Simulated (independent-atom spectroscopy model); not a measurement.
# Si₂Os: electron backscattering and penetration

Material: Si₂Os, density 9.645 g/cm³ (from a DFT-relaxed cell). Monte Carlo simulation with 6000 electron tracks, free-atom Dirac elastic cross sections and the Joy-Luo stopping power; no straggling, secondaries or channelling.

Beam tilt 70° from the normal.

```csv
beam (keV),backscatter coefficient,mean exit energy / beam energy,depth holding 99 % of tracks (nm),median deposition depth (nm),radius holding 90 % of exits (nm)
3,0.61,0.77,51,10,30
5,0.61,0.81,110,23,60
50,0.67,0.85,3900,1000,2100
```

Run: 1.0 s of CPU time on 1 thread of Intel(R) Xeon(R) Processor @ 2.60GHz (shared host), peak memory 0.87 GiB.
